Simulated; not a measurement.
# Ge4MoW and its competing phases

Method: DFT PBE, scalar-relativistic, plane waves, PAW. All cells share a 420 eV cutoff and Γ-centred k meshes spaced at most about 0.3 Å⁻¹ (about 0.25 or finer for metals, 2π included). No spin polarisation.

Formation energies are uncorrected and refer to the elements' standard structures at the same level.

All energies are static (0 K, no zero-point motion). The k mesh leaves some 4 meV/atom of noise in the energy of each metallic cell. These runs have no spin–orbit coupling, which can matter for W.

The competitors are the elements and 6 reference phases of this chemical system (from databases or known types: Ge2Mo, Ge2W, Ge3Mo5, Ge3W5, GeMo3, MoW), relaxed at the same level; other known phases may be missing.

The candidate was reached from: Mo/W ordered on a cell of Ge2Mo.

```cif
data_structure
_symmetry_space_group_name_H-M 'Pmn2_1'
_symmetry_Int_Tables_number 31
_cell_length_a 3.4815
_cell_length_b 6.4190
_cell_length_c 8.6212
_cell_angle_alpha 90.000
_cell_angle_beta 90.000
_cell_angle_gamma 90.000
_cell_volume 192.67
loop_
_atom_site_label
_atom_site_type_symbol
_atom_site_symmetry_multiplicity
_atom_site_Wyckoff_symbol
_atom_site_fract_x
_atom_site_fract_y
_atom_site_fract_z
_atom_site_occupancy
Ge1 Ge 2 a 0.50000 0.88612 0.45937 1
Ge2 Ge 2 a 0.50000 0.38406 0.04126 1
Ge3 Ge 2 a 0.50000 0.81204 0.86686 1
Ge4 Ge 2 a 0.50000 0.31205 0.63208 1
Mo1 Mo 2 a 0.50000 0.99962 0.17096 1
W1 W 2 a 0.50000 0.50022 0.32948 1
```

**Question.** Is it stable, and against what?

**Answer.** Not stable. Its formation energy is -0.060 eV/atom. The lowest competing mixture at this composition is this:

| phase | space group | source | share of atoms | ΔE_f (eV/atom) |
| --- | --- | --- | --- | --- |
| Ge | - | element | 0.3333 | -0.0032 |
| W | - | element | 0.1667 | 0.000 |
| Ge2Mo | Pnma (No. 62) | COD | 0.5000 | -0.162 |

The lowest database cell of Ge (-0.0032) lies slightly below the reference, hence the non-zero entry.

The mixture lies at -0.082 eV/atom, and the candidate lies 22 meV/atom above it (21 meV/atom from unrounded values). The candidate matches no cell in the subsets of the Crystallography Open Database and the Materials Project at hand. That margin is within the range where metastable phases are often made. Whether it is a true minimum wasn't tested by phonons. It holds Ge–Ge chains (shortest 2.56 Å).
